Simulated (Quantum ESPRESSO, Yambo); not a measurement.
A free-standing WS2 monolayer (symmetry P-6m2, slab cell 16.1 Å high). The layer was cut from Materials Project entry mp-224 and relaxed with PBE+D3(BJ) in a cell 16.1 Å high, with the Coulomb interaction truncated along z. Chain: PBE (Quantum ESPRESSO, PseudoDojo norm-conserving, 74 Ry, no spin-orbit coupling); G0W0 in Yambo (6×6×1 Γ-centred k mesh, bands 2 to 95 and a 6 Ry block in the screening, 95 bands in G with the Bruneval-Gonze terminator, plasmon pole fitted at 27.2 eV, slab-truncated Coulomb interaction, stochastic integration of W near q = 0); BSE (18×18×1 mesh, 6 valence and 5 conduction bands, static screening with 38 bands and a 3 Ry block, scissor 0.91 eV, Tamm-Dancoff, stochastic integration of W near q = 0).

PBE gap (dense path): 1.92 eV
PBE gap K → K on the GW mesh: 1.92 eV
PBE smallest direct gap on the GW mesh, at K: 1.92 eV
G0W0 direct gap at that point: 2.83 eV
G0W0 correction to the gap K → K: 0.91 eV
lowest exciton: no binding energy given (see below)
RPA in-plane polarisability along x: 6.20 Å (24×24×1 mesh, PBE bands)

Rough cost of the Yambo steps against G0W0 for 6 states: BSE about 3×, one RPA spectrum about 1/3.

Convergence of the G0W0 settings was not tested. The BSE states are vertical excitations (zero momentum). Convergence of the RPA response with its 24×24×1 mesh was not tested. The lowest state covers only about 3 of the 324 k points, and no second mesh confirms it, so this run can't vouch for its energy or binding.

Without spin-orbit coupling, band edges of such heavy elements can be off by tenths of an eV.
